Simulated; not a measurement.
BiSe$_{2}$:
```xyz
12
Lattice="8.3767 2.0854 0.0000 -8.3767 2.0854 0.0000 -7.3857 0.0000 9.6710" Properties=species:S:1:pos:R:3 pbc="T T T"
Bi     2.6332     2.0854     0.8915
Bi   -10.0189     2.0854     8.7795
Bi    -6.3142     2.0854     5.8200
Bi    -1.0716     2.0854     3.8510
Se   -14.7202     2.0854     9.1037
Se     7.3345     2.0854     0.5672
Se     3.5897     2.0854     4.3988
Se   -10.9754     2.0854     5.2722
Se    -3.5817     2.0854     8.1063
Se    -3.8040     2.0854     1.5647
Se    -7.4152     2.0854     3.3313
Se     0.0295     2.0854     6.3397
```

Relaxed with r²SCAN+D4.

**Question.** Give charges and volumes of the independent atoms from Bader basins, with the unnamed program at the r²SCAN+D4 level (PAW).

**Answer.** 

```
atom  Bader charge (e)  Bader volume (Å³)
----  ----------------  -----------------
Bi1              +1.13               24.6
Bi3              +1.11               25.7
Se5              -0.42               29.8
Se7              -0.37               28.6
Se9              -0.71               30.7
Se11             -0.74               29.4
```

Space group C2/m. The first step of the workflow began from a Materials Project structure, measured or hypothetical; the Crystallography Open Database copy checked does not list it. Whether it is the stable phase at ambient conditions was not checked. The cell was relaxed with r²SCAN+D4 under the symmetry of its start; its stability against distortions is not shown here. Scalar-relativistic: spin–orbit coupling is off unless named, which matters more the heavier the elements.

Potentials: the later of the program's two PAW sets.
